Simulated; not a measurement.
AlRu (CsCl type), relaxed and computed with several functionals (plane waves, PAW).

| functional | a (Å) | ΔH_f (eV/atom) | B₀ by P(V) fit (GPa) |
|---|---|---|---|
| PBEsol | 2.976 | -0.62 | 219 |
| r²SCAN | 2.983 | -0.71 | 220 |
| PBE | 3.004 | -0.64 | 203 |

All cells were relaxed under the symmetry of their starts (and spin orders); stability against distortions was not tested throughout. Rows with no word on spin ran without spin polarisation. Scalar-relativistic: spin–orbit coupling is off unless named, which matters more the heavier the elements.

Potentials: the later of the program's two PAW sets.

The program is a plane-wave DFT code.

Formation energies count from the lowest solids of the elements computed at the same level, not from gases.
